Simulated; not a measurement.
BaF2:
```
CELL_PARAMETERS angstrom
      0.00000     3.06861     3.06861
      3.06861     0.00000     3.06861
      3.06861     3.06861     0.00000
ATOMIC_POSITIONS crystal
  Ba 0.00000 0.00000 0.00000
  F  0.25000 0.25000 0.25000
  F  0.75000 0.75000 0.75000
```

Relaxed with PBEsol.

**Question.** Decompose the optical modes at the zone centre into irreducible representations, and say which are infrared and Raman allowed.

**Answer.** Point group m-3m: Γ_opt = T1u + T2g. Infrared: T1u. Raman: T2g.

**Question.** Assign frequencies (DFPT, PBEsol (plane waves, PAW); without the LO–TO term).

**Answer.** T1u 180, T2g 241 cm⁻¹.

Space group Fm-3m (fluorite). The cell was relaxed with PBEsol under the symmetry of its start. Scalar-relativistic: spin–orbit coupling is off unless named, which matters more the heavier the elements.

Potentials: the earlier of the program's two PAW sets. The files were generated under PBE; for other functionals the program regenerates the frozen cores, and for LDA and PBEsol the local potential too.
